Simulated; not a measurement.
TiPbO3:
```cif
data_O3PbTi
_chemical_formula_sum 'Pb1 Ti1 O3'
_space_group_name_H-M_alt 'Pm-3m'
_space_group_IT_number 221
_space_group_name_Hall '-P 4 2 3'
_cell_length_a 3.96647
_cell_length_b 3.96647
_cell_length_c 3.96647
_cell_angle_alpha 90.000
_cell_angle_beta 90.000
_cell_angle_gamma 90.000
loop_
_atom_site_label
_atom_site_type_symbol
_atom_site_symmetry_multiplicity
_atom_site_Wyckoff_symbol
_atom_site_fract_x
_atom_site_fract_y
_atom_site_fract_z
_atom_site_occupancy
Pb1 Pb 1 a 0.00000 0.00000 0.00000 1
Ti1 Ti 1 b 0.50000 0.50000 0.50000 1
O1 O 3 c 0.00000 0.50000 0.50000 1
```

Relaxed with PBE.

Task: Give the optical modes at the zone centre with their infrared and Raman activity from DFPT, PBE in a plane-wave PAW code.

Result: Transverse frequencies, without the LO–TO term; a row sums one degenerate level.

| ω (cm⁻¹) | degeneracy | IR ((D/Å)²/amu) | Raman (Å⁴/amu) | activity | symmetry |
|---|---|---|---|---|---|
| 191i | 3 | 269.52 | 0 | IR | T1u |
| 83 | 3 | 1.79 | 0 | IR | T1u |
| 230 | 3 | 0.00 | 0 | silent | T2u |
| 460 | 3 | 22.25 | 0 | IR | T1u |

Task: How high does the top mode go among those that the LO–TO term moves?

Result: 630 cm⁻¹ for q along x.

This is a known high-temperature phase of the composition, computed here at zero pressure and temperature. Symmetry was held in the PBE relaxation. At this level the phase is dynamically unstable (imaginary phonons). No spin polarisation was allowed. Spin–orbit coupling is left out wherever it is not named.

Potentials: the later of the program's two PAW sets.
